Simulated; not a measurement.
Consider the following.

HfSi:
```
CELL_PARAMETERS angstrom
      6.89589     0.00000     0.00000
      0.00000     3.79473     0.00000
      0.00000     0.00000     5.24879
ATOMIC_POSITIONS crystal
  Hf 0.67557 0.25000 0.37366
  Hf 0.32443 0.75000 0.62634
  Hf 0.82443 0.75000 0.87366
  Hf 0.17557 0.25000 0.12634
  Si 0.54327 0.25000 0.85990
  Si 0.45673 0.75000 0.14010
  Si 0.95673 0.75000 0.35990
  Si 0.04327 0.25000 0.64010
```

This is the PBE-relaxed structure.

Q: All from PBE in a plane-wave PAW code, unless another level is named. Estimate the electronic character.

A: metallic (no gap).

Q: What about the density of states at the Fermi level?

A: 0.17 states/eV per atom (mean over ±0.08 eV).

Q: Give the formation energy from the elements (no fitted shifts).

A: -0.81 eV/atom.

Space group Pnma. The first step of the workflow began from a Materials Project structure, measured or hypothetical; the Crystallography Open Database files this formula in space group No. 62, but the cells were not matched. Its standing as an ambient phase is unchecked. The cell was relaxed with PBE under the symmetry of its start; whether a distortion lowers the energy is not shown. No spin polarisation was allowed. The references are the lowest solids computed at this level, not always the standard phases. Spin–orbit coupling is left out wherever it is not named.

Potentials: the earlier of the program's two PAW sets.
